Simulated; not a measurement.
TiO2 in space group Pbcn (No. 60; Ti on 4c, O on 8d), PBEsol in a plane-wave PAW code. The conduction-band minimum lies on the Γ–Z line, 98 % of the way from Γ, with 2 equivalent valleys. Second derivatives d²E/dk² of the lowest band at one valley (eV·Å²), along Cartesian directions:

| direction | d²E/dk² |
|---|---|
| [100] | 4.453 |
| [010] | 3.042 |
| [001] | 4.568 |
| [110] | 3.748 |
| [101] | 4.509 |
| [011] | 3.804 |

Problem. Find the principal effective masses, the density-of-states mass and the conductivity mass.

Solution. Off-diagonal terms follow from H_xy = H[110] − (H_xx + H_yy)/2, and m*/mₑ = 7.620 eV·Å² over each eigenvalue: 1.7, 1.7, 2.5. One valley's DOS mass (m₁m₂m₃)^(1/3) = 1.9, conductivity mass 3/(Σ 1/mᵢ) = 1.9 mₑ.

Problem. What effective density of states Nc follows at 300 K for parabolic valleys?

Solution. Nc = 2.509e19 × 2 × (1.9)^(3/2) ≈ 1.3e20 cm⁻³.

This is a known high-pressure phase of the composition, computed here at zero pressure and temperature. The PBEsol relaxation kept the symmetry of its start; its stability against distortions is not shown here. The run is not spin-polarised.

Potentials: the earlier of the program's two PAW sets. The files were generated under PBE; for other functionals the program regenerates the frozen cores, and for LDA and PBEsol the local potential too.

Edges and masses are those of Kohn–Sham bands, whose gap is no quasiparticle gap.
